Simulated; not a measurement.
A starting guess for Si2Ni:

```xyz
3
Lattice="0.0000 2.7713 2.7713 2.7713 0.0000 2.7713 2.7713 2.7713 0.0000" Properties=species:S:1:pos:R:3 pbc="T T T"
Ni     0.0000     0.0000     0.0000
Si     1.3856     1.3856     1.3856
Si     4.1569     4.1569     4.1569
```
Starting moments (μB, in the order of the atoms Ni Si Si): 2.0 0.0 0.0.

Q: What pressure does PBE in a plane-wave PAW code find here?

A: -6.3 GPa.

Q: Cell and atoms are relaxed under the start's symmetry. What changes?

A: The volume shrinks by 5.3 % and the energy changes by -15 meV/atom; space group Fm-3m. Structure at the end of this first relaxation, on a coarse k-mesh:
```xyz
3
Lattice="0.0000 2.7215 2.7215 2.7215 0.0000 2.7215 2.7215 2.7215 0.0000" Properties=species:S:1:pos:R:3 pbc="T T T"
Ni     0.0000     0.0000     0.0000
Si     1.3607     1.3607     1.3607
Si     4.0822     4.0822     4.0822
```

The PBE relaxation kept the symmetry of its start. The workflow began spin-polarised and lost its moments.

Potentials: the later of the program's two PAW sets.
